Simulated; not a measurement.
Q: Each is relaxed and computed with an electronic-structure code at the r²SCAN level (PAW). Which is the only metal?
A. CsZn4P3, P4/mmm (Cs on 1b, Zn on 4i, P on 2h, P on 1a)
B. InP, zinc blende
C. MgNi2P, Pnma (Mg on 4c, Ni on 8d, P on 4c)
D. BP, zinc blende

A: C, MgNi2P, Pnma (Mg on 4c, Ni on 8d, P on 4c). MgNi2P: metal; InP: gap 1.03 eV (direct); BP: gap 1.41 eV (indirect); CsZn4P3: gap 0.39 eV (direct). Standing as an ambient phase not checked: MgNi2P, Pnma (Mg on 4c, Ni on 8d, P on 4c); CsZn4P3, P4/mmm (Cs on 1b, Zn on 4i, P on 2h, P on 1a). All cells were relaxed under the symmetry of their starts (and spin orders); stability against distortions was not tested throughout. Rows with no word on spin ran without spin polarisation. Spin–orbit coupling is left out wherever it is not named.

Potentials: the later of the program's two PAW sets.
